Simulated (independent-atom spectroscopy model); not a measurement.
## Angle-resolved photoemission from 4 nm HfN on Si

Model calculation of the angle-resolved photoelectron peak ratio of a uniform film on a substrate, with effective attenuation lengths from TPP-2M inelastic mean free paths (nominal band gaps) corrected for elastic scattering by the single-scattering albedo, Dirac-Hartree-Slater cross sections, magic-angle geometry in the dipole approximation. Angles are from the surface normal. Film HfN (12.44 g/cm³) on Si (2.33 g/cm³), photon energy 1486.7 eV, peaks Hf 4d5/2 (film) and Si 2s (substrate).

Attenuation lengths: 1.53 nm for the film peak in the film, 1.59 nm for the substrate peak in the film and 2.75 nm in the substrate.

The ratio is R = R∞·[1 − exp(−d/(L_f cos θ))]/exp(−d/(L_s cos θ)), with L_f and L_s the first two lengths and R∞ = 4.025 the ratio of the bulk signals, which holds the third.

```csv
emission angle (°),film/substrate ratio
0,45.8
10,47.8
20,54.5
30,69.3
40,103
45,136
50,196
```
